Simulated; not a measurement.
Method: DFT PBE, scalar-relativistic, plane waves, PAW. All cells share a 420 eV cutoff and Γ-centred k meshes spaced about 0.3 Å⁻¹ or finer (0.25 for metals, 2π included). No spin polarisation.

The zero of energy is the elements' standard structures at the same level; no fitted shifts are applied.

These are static total energies at zero pressure. These runs have no spin–orbit coupling, which can matter for W.

The competitors are the elements and 9 reference phases of this chemical system (from databases or known types, among them Ge2W, Ge3W5, Ti3Ge, Ti5Ge3, Ti5Ge4, Ti6Ge5, TiGe, TiGe2), relaxed at the same level; other known phases may be missing.

Question: Suggest a crystal containing Ti, Ge and W that lies within 0.1 eV/atom of the hull of database phases or under it, and is metallic.

Answer: TiGe4W, space group F222 (No. 22), at -0.130 eV/atom against the elements, with no gap on its mesh. Ti is surrounded by 4 Ge at 2.63 Å, 4 Ge at 2.82 Å, 2 Ge at 2.99 Å and 4 W at 3.34 Å; around Ge on its first site lie 3 Ge at 2.60–2.74 Å, 2 W at 2.65 Å, 3 Ti at 2.82–2.99 Å, 2 Ge at 2.95 Å and 4 Ge at 3.30–3.37 Å; Ge on its second site is surrounded by 2 Ge at 2.60 Å, 2 Ti at 2.63 Å, 3 Ge at 2.85–2.90 Å, 3 W at 2.85–2.94 Å and 4 Ge at 3.30–3.37 Å; W is surrounded by 4 Ge at 2.65 Å, 6 Ge at 2.85–2.94 Å and 4 Ti at 3.34 Å.

```
Ti Ge W
1.0
     0.00000    4.36550    4.40119
     2.46955    0.00000    4.40119
     2.46955    4.36550    0.00000
Ti Ge W
1 4 1
Direct
  0.00000 0.00000 0.00000
  0.65708 0.34292 0.65708
  0.08692 0.41308 0.08692
  0.34292 0.65708 0.34292
  0.41308 0.08692 0.41308
  0.75000 0.75000 0.75000
```

The lowest competing mixture:

| phase | space group | source | share of atoms | ΔE_f (eV/atom) |
| --- | --- | --- | --- | --- |
| Ge | - | element | 0.3333 | -0.0032 |
| W | - | element | 0.1667 | 0.000 |
| TiGe2 | Fddd (No. 70) | COD | 0.5000 | -0.424 |

The lowest database cell of Ge (-0.0032) lies slightly below the reference, hence the non-zero entry.

The candidate lies 83 meV/atom above it. The candidate matches no cell in the subsets of the Crystallography Open Database and the Materials Project at hand. It is metastable at best. Phonons aren't part of this comparison. It holds Ge–Ge nets (shortest 2.60 Å). Other answers may fit too; this one was computed.
